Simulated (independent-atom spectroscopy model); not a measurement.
LaGa: electron backscattering and penetration

Material: LaGa, density 6.197 g/cm³ (from a DFT-relaxed cell). Simulated by single-scattering Monte Carlo in a thick homogeneous target (6000 tracks per energy, so values carry statistical noise): Dirac partial-wave elastic cross sections of free atoms and continuous slowing down by the Joy-Luo formula, without straggling or secondary electrons. Tracks are followed down to 3 % of the beam energy or 100 eV, whichever is larger.

Beam tilt 30° from the normal.

```
beam (keV)  backscatter coefficient  mean exit energy / beam energy  depth holding 99 % of tracks (nm)  median deposition depth (nm)  radius holding 90 % of exits (nm)
        10                     0.44                            0.74                                500                           140                                270
        15                     0.42                            0.75                                940                           270                                530
        30                     0.44                            0.76                               2900                           840                               1600
```

Run: 1.5 s of CPU time on 1 thread of Intel(R) Xeon(R) Processor @ 2.60GHz (shared host), peak memory 0.87 GiB.
